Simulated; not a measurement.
Single point with r2SCAN, no spin polarisation. Cutoff 500 eV, PAW datasets, 4×4×5 Γ-centred k mesh, gaussian filling (width 0.0149 eV).

Computed maps in the lattice plane spanned by b (left to right, 6.00 Å, 18 points from zero) and c (bottom to top, 5.12 Å, 16 points from zero), 72° apart, at height 0.114 along a. The fields are smooth PAW ones with compensation charges, not the true ones near nuclei.

Valence density. Digits on a logarithmic scale: 0 up to 0.03 e/Å³, each further digit a factor of 1.6, 9 from 1.3 e/Å³ up:
```
899996654322233456
799996555432223445
568875554444433334
345554444567654333
333333334699975433
322222234799997543
322222334699998544
432223455679998654
433334577767886544
333334699986555444
333334799997543333
333334699998533333
444333479998533334
676543346776533345
899864444454434456
999986544322334456
```

Question: The cell is Zn6H2O7. Which atoms lie within 0.2 Å of this plane, and where (fractions of b and c)?

Answer: Zn at (0.11, 0.95), Zn at (0.64, 0.58), O at (0.48, 0.27). The whole cell:
```xyz
15
Lattice="5.0202 3.2790 0.0000 5.0202 -3.2790 0.0000 1.8945 0.0000 -4.7535" Properties=species:S:1:pos:R:3 pbc="T T T"
Zn    2.9463    0.0000   -4.5206
Zn    8.9886    0.0000   -0.2329
Zn    6.9776   -1.6900   -2.0017
Zn    4.9573   -1.6900   -2.7518
Zn    4.9573    1.6900   -2.7518
Zn    6.9776    1.6900   -2.0017
H     8.2128    0.0000   -4.2544
H     3.7221    0.0000   -0.4991
O     4.7227    0.0000   -4.2163
O     7.2122    0.0000   -0.5371
O     3.6379    1.1018   -1.2929
O     8.2970    1.1018   -3.4605
O     8.2970   -1.1018   -3.4605
O     3.6379   -1.1018   -1.2929
O     5.0202    0.0000    0.0000
```

Origin: a known structure type with other elements, at an estimated volume, so it need not be a known compound. Caveats: many states at the Fermi level without spin polarisation, so a magnetic state may lie lower; atoms or cell far from equilibrium.

Timing: the run behind this (15 atoms in its input) needed 31 s of wall time on one thread (processor not recorded). The program was a development build.
